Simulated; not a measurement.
The relaxed structure here is a generated cell of Pd: the first start was made by placing the elements on the sites of a structure type, and the end was not matched to a known phase here, so it may be hypothetical. Known forms of Pd include space group No. 225.

A relaxed structure of Pd. All values below come from r2SCAN (plane waves to 500 eV, PAW, scalar-relativistic).

```xyz
12
Lattice="3.2306 1.8652 6.4118 -3.2306 1.8652 6.4118 0.0000 -3.7303 6.4118" Properties=species:S:1:pos:R:3 pbc="T T T"
Pd    -1.2988     0.7498     4.4019
Pd     0.0000    -1.4997     4.4019
Pd     1.2988     0.7498     4.4019
Pd     1.2988    -0.7498    14.8335
Pd     0.0000     1.4997    14.8335
Pd    -1.2988    -0.7498    14.8335
Pd    -1.3038     0.7528     7.1253
Pd     0.0000    -1.5055     7.1253
Pd     1.3038     0.7528     7.1253
Pd     1.3038    -0.7528    12.1101
Pd     0.0000     1.5055    12.1101
Pd    -1.3038    -0.7528    12.1101
```

Problem. Find the space group and the Wyckoff positions (tolerance 0.01 Å).

Solution. Space group R-3m, hexagonal axes (No. 166); a = b = 6.461 Å, c = 19.235 Å, α = β = 90.00°, γ = 120.00°

```
atom  site  symmetry       x       y       z
----  ----  --------  ------  ------  ------
Pd     18h        .m  0.2680  0.1340  0.2288
Pd     18h        .m  0.1988  0.3976  0.0371
```

Problem. Give the shortest distances between elements (the closest pairs, up to four, under 3.6 Å).

Solution. Pd–Pd 2.50 Å.

```json
{
  "volume_per_atom": "19.32 Å³",
  "density": "9.15 g/cm³",
  "band_gap": "zero (metallic)",
  "Density of states at the Fermi level": "about 1.6 states/eV/atom (0.05 eV Fermi–Dirac broadening, 7×7×7 k-mesh)"
}
```

The run was made without spin polarisation, so magnetism was not tested.

The run could not lose the symmetry of its start: the end is stationary, and may be a saddle point rather than a minimum.
